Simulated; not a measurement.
Starting cell, FeCo (CsCl type):

```xyz
2
Lattice="2.8388 0.0000 0.0000 0.0000 2.8388 0.0000 0.0000 0.0000 2.8388" Properties=species:S:1:pos:R:3 pbc="T T T"
Fe     0.0000     0.0000     0.0000
Co     1.4194     1.4194     1.4194
```

In this cell atom 2 (Co, nearest neighbour Fe at 2.458 Å; its periodic images, 2.8 Å or more away, move with it) is moved by s along Cartesian z, unit vector (0.000, 0.000, 1.000); all other atoms and the cell stay fixed.

Computed with r2SCAN (plane waves to 500 eV, PAW, scalar-relativistic). k mesh 13×13×13 (Γ-centred), Fermi-Dirac smearing 0.05 eV. Energies are smeared free energies. With partly filled bands, energies and forces of such displacements shift with the k mesh and the smearing. On this mesh the relaxed cell isn't quite at rest: it carries a pressure of 0.1 GPa (compression positive) at the zero of the scan. FeCo was relaxed with its symmetry unable to fall. Relaxed FeCo ends ferromagnetic. The PAW data are the program's earlier set. The magnetic order is the one the run started from; other orders were not tried. The zero of ΔE is the undisplaced structure. The last digit holds for this mesh only.

```json
[
 {"s (Å)": "-0.250", "ΔE (meV/cell)": "257.1"},
 {"s (Å)": "-0.200", "ΔE (meV/cell)": "164.6"},
 {"s (Å)": "-0.150", "ΔE (meV/cell)": "92.6"},
 {"s (Å)": "-0.100", "ΔE (meV/cell)": "41.2"},
 {"s (Å)": "-0.050", "ΔE (meV/cell)": "withheld"},
 {"s (Å)": "0.000", "ΔE (meV/cell)": "0.0"},
 {"s (Å)": "0.050", "ΔE (meV/cell)": "withheld"},
 {"s (Å)": "0.100", "ΔE (meV/cell)": "41.2"},
 {"s (Å)": "0.150", "ΔE (meV/cell)": "92.6"},
 {"s (Å)": "0.200", "ΔE (meV/cell)": "164.6"},
 {"s (Å)": "0.250", "ΔE (meV/cell)": "257.1"}
]
```

Question: Fit an even polynomial form (powers 2, 4) to the given rows and predict ΔE at s = 0.050.

Answer: Least squares on the 9 given rows: ΔE = (4118)·s² + (-66.31)·s⁴, in meV/cell with s in Å; root-mean-square residual 0.02 meV/cell. At 0.050 the fit gives 10.3 meV/cell; the calculation gives 10.3 meV/cell, the same to the digits shown. The quadratic term alone would give 10.3 meV/cell.

(For displaced atoms, the force is minus the slope of the energy, and its curvature is a force constant, which sets phonon frequencies.)
